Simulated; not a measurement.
## RhI3 as a free-standing sheet: computed properties

RhI$_{3}$:
```
CELL_PARAMETERS angstrom
      6.82014     0.00000     0.00000
     -3.41007     5.90641     0.00000
      0.00000     0.00000    32.00000
ATOMIC_POSITIONS crystal
  I  0.64552 0.00000 0.54728
  I  0.35448 0.35448 0.54728
  I  0.00000 0.64552 0.54728
  Rh 0.66667 0.33333 0.50000
  Rh 0.33333 0.66667 0.50000
  I  0.35448 0.00000 0.45272
  I  0.64552 0.64552 0.45272
  I  0.00000 0.35448 0.45272
```
The layer is periodic in x and y and isolated along z.

Method: the unnamed program at the r²SCAN+D4 level (PAW). Lattice and atoms are relaxed at this level; other levels are named.

### Structure

* **In-plane lattice**: a = 6.820 Å
* **Distance between the outermost nuclei**: 3.03 Å
* **Exfoliation energy from the relaxed bulk parent**: 13 meV/Å²

### Electronic structure

* **Band gap**: 1.53 eV (indirect)
* **Valence-band maximum**: on the Γ–M line, 60 % of the way from Γ
* **Conduction-band minimum**: at Γ
* **Ionisation potential (Kohn–Sham)**: 5.86 eV
* **Electron affinity (Kohn–Sham)**: 4.33 eV
* **Electron effective mass, in the valley at Γ**: band 1: 11 mₑ; band 2: 2.4 mₑ
* **Hole effective mass, in the valley on the Γ–M line, 60 % of the way from Γ**: 13 along x, 3.3 along y (mₑ)
* **Electron effective mass with spin–orbit coupling, in the valley at Γ**: 5.5 mₑ
* **Hole effective mass with spin–orbit coupling, in the valley at Γ**: 1.0 mₑ
* **Gap with spin–orbit coupling**: 1.26 eV
* **HSE06 gap on the r²SCAN+D4 cell**: 2.27 eV
* **HSE06 ionisation potential**: 6.28 eV

### Charges

Bader charges: I -0.10, Rh +0.31 e

Space group P-31m (honeycomb of octahedra). The layer was cut from a bulk entry of the Materials Project (measured or hypothetical); whether that bulk phase is the ambient one, and whether the layer has been isolated, was not checked. The cell was relaxed with r²SCAN+D4 under the symmetry of its start; whether a distortion lowers the energy is not shown. The run is not spin-polarised. Spin–orbit coupling is left out wherever it is not named.

Potentials: the later of the program's two PAW sets.
